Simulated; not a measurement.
Input:

CeO2:
```yaml
crystal:
  lattice:
    - [0.00000, 2.69903, 2.69903]
    - [2.69903, 0.00000, 2.69903]
    - [2.69903, 2.69903, 0.00000]
  atoms:
    - { symbol: Ce, position: [0.00000, 0.00000, 0.00000] }
    - { symbol: O, position: [0.25000, 0.25000, 0.25000] }
    - { symbol: O, position: [0.75000, 0.75000, 0.75000] }
```

This is the PBEsol-relaxed structure.

Question: All from DFT-PBEsol with PAW potentials, unless another level is named. Estimate the Young's modulus.

Answer: 211 GPa.

Question: And the vibrational entropy at 300 K?

Answer: 21.5 J/(K·mol of atoms).

Question: Next, the zero-point energy?

Answer: 55.6 meV/atom.

Space group Fm-3m (fluorite). Symmetry was held in the PBEsol relaxation; phonons on a q-mesh show no instability. The run is not spin-polarised. The 4f shell is in the valence. No Hubbard U is applied. Spin–orbit coupling is left out wherever it is not named.

Potentials: the later of the program's two PAW sets.
